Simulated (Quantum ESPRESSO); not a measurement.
PH8NF2, space group P3m1 (No. 156):

```
CELL_PARAMETERS angstrom
      4.72725     0.00000     0.00000
     -2.36363     4.09392     0.00000
      0.00000     0.00000     8.00109
ATOMIC_POSITIONS crystal
  H  0.54515 0.09030 0.92141
  H  0.49552 0.50448 0.43046
  H  0.90970 0.45485 0.92141
  H  0.49552 0.99104 0.43046
  H  0.54515 0.45485 0.92141
  H  0.00896 0.50448 0.43046
  H  0.33333 0.66667 0.17471
  H  0.66667 0.33333 0.74774
  P  0.33333 0.66667 0.35925
  N  0.66667 0.33333 0.88035
  F  0.33333 0.66667 0.97525
  F  0.66667 0.33333 0.54748
```
The cell was made here from a computed Materials Project entry: one of 2 N replaced by P, cell and atoms relaxed (PBE without dispersion, pw.x of a modified build of Quantum ESPRESSO, symmetry kept). The parent is H4NF in P6₃mc; whether this form has been observed was not checked. The swapped cell is a model, not a known phase. Stability against distortions was not tested.

```
site  Wyckoff letter  site symmetry
----  --------------  -------------
H1                 d              m
H2                 d              m
H3                 b             3m
H4                 c             3m
P                  b             3m
N                  c             3m
F1                 b             3m
F2                 c             3m
```

Cores are frozen. Against all-electron runs on small test molecules, this scheme's |Vzz| missed by −3 to +1 % on H, under 1 % on N, −6 to +4 % (−29 % in KF) on F. P had no test against all-electron runs.

Where does symmetry force the field gradient to vanish or to be axial, and what does a PBE PAW density (pw.x of Quantum ESPRESSO, JTH datasets) with the all-electron reconstruction of Petrilli and co-workers give?


| site | by symmetry | Vzz (a.u.) | η_Q |
|---|---|---|---|
| H1 | η is free | 0.246 | 0.02 |
| H2 | η is free | 0.106 | 0.02 |
| H3 | axial, η = 0 (an axis of order 3 or more) | 0.071 | 0.00 |
| H4 | axial, η = 0 (an axis of order 3 or more) | 0.205 | 0.00 |
| P | axial, η = 0 (an axis of order 3 or more) | -0.059 | 0.00 |
| N | axial, η = 0 (an axis of order 3 or more) | -0.090 | 0.00 |
| F1 | axial, η = 0 (an axis of order 3 or more) | 0.076 | 0.00 |
| F2 | axial, η = 0 (an axis of order 3 or more) | 0.291 | 0.00 |
